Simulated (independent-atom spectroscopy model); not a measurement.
X-ray reflectivity of Nb₂O₅ / Al₂O₃ / SrTiO₃

Model calculation of the specular X-ray reflectivity by Parratt recursion with Névot-Croce roughness and Henke factors; no beam divergence or background; θ is the grazing angle of incidence, not 2θ. Photon energy 8047.8 eV; layers from the top.

```
 layer  density (g/cm³)  thickness (nm)  roughness of its top (nm)
 Nb₂O₅             4.13            1.82                       0.23
 Al₂O₃             3.58            5.55                       0.31
SrTiO₃             5.12       substrate                       0.56
```

(θ (°), log₁₀ R): (0.100, -0.01), (0.150, -0.02), (0.200, -0.02), (0.250, -0.04), (0.300, -0.12), (0.350, -1.38), (0.400, -2.20), (0.450, -2.24), (0.500, -2.17), (0.550, -2.18), (0.600, -2.25), (0.650, -2.37), (0.700, -2.53), (0.750, -2.72), (0.800, -2.95), (0.850, -3.19), (0.900, -3.41), (0.950, -3.53), (1.000, -3.55), (1.050, -3.53), (1.100, -3.51), (1.150, -3.51), (1.200, -3.55), (1.250, -3.63), (1.300, -3.73), (1.350, -3.86), (1.400, -4.01), (1.450, -4.16), (1.500, -4.28), (1.550, -4.35), (1.600, -4.37), (1.650, -4.37), (1.700, -4.37), (1.750, -4.39), (1.800, -4.43), (1.850, -4.49), (1.900, -4.58), (1.950, -4.68), (2.000, -4.79), (2.050, -4.89), (2.100, -4.98), (2.150, -5.04), (2.200, -5.07), (2.250, -5.08), (2.300, -5.10), (2.350, -5.12), (2.400, -5.16), (2.450, -5.22), (2.500, -5.28), (2.550, -5.35), (2.600, -5.43), (2.650, -5.49), (2.700, -5.54), (2.750, -5.58), (2.800, -5.61), (2.850, -5.63), (2.900, -5.65), (2.950, -5.68), (3.000, -5.72), (3.050, -5.76)

The reflectivity stays below one half from 0.35° on. Away from its ends the grid shows 2 minima deeper than 0.02 in log₁₀ R, and log₁₀ R is -5.8 at 3.05°.
